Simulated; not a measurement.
Problem. Write an input for a single-point calculation of PaS with PBEsol (scalar-relativistic), a cutoff of 420 eV (density cutoff 4 times that), a Γ-centred 6×6×4 mesh and Gaussian smearing of 0.05 eV, with collinear spin, starting moments 2.00, 2.00, 0.00, 0.00 μB on the atoms in order. Forces, stress and eigenvalues are wanted, and also Löwdin populations. The structure:
```
Pa S
1.0
     4.2725030649    0.0000000000    0.0000000000
    -2.1362515324    3.7000961920    0.0000000000
     0.0000000000    0.0000000000    5.9548232825
Pa S
2 2
Direct
  0.3333333333 0.6666666667 0.2500000000
  0.6666666667 0.3333333333 0.7500000000
  0.0000000000 0.0000000000 0.0000000000
  0.0000000000 0.0000000000 0.5000000000
```

Solution. 
```yaml
crystal:
  lattice:
    - [4.2725030649, 0.0, 0.0]
    - [-2.1362515324, 3.700096192, 0.0]
    - [0.0, 0.0, 5.9548232825]
  atoms:
    - { symbol: Pa, position: [0.3333333333, 0.6666666667, 0.25], spin: 2.0 }
    - { symbol: Pa, position: [0.6666666667, 0.3333333333, 0.75], spin: 2.0 }
    - { symbol: S, position: [0.0, 0.0, 0.0] }
    - { symbol: S, position: [0.0, 0.0, 0.5] }
basis:
  ecutwfc: 420
  ecutrho_ratio: 4
kpoints:
  mp_grid: { grid: [6, 6, 4] }
hamiltonian:
  xc: pbesol
scf:
  occupations: { method: gaussian, width: 0.05 }
output:
  forces: true
  stress: true
  eigenvalues: true
  populations: true
magnetization:
  spin_polarized: true
```

Run as written, it has 38 valence electrons, 1837 plane waves at Γ, 24 symmetry operations and 21 irreducible k-points; it took 11 SCF iterations in all. It took roughly 27 core-seconds on a shared host.

This is a trial structure: such lanthanide and actinide compounds mostly take the rock-salt structure.
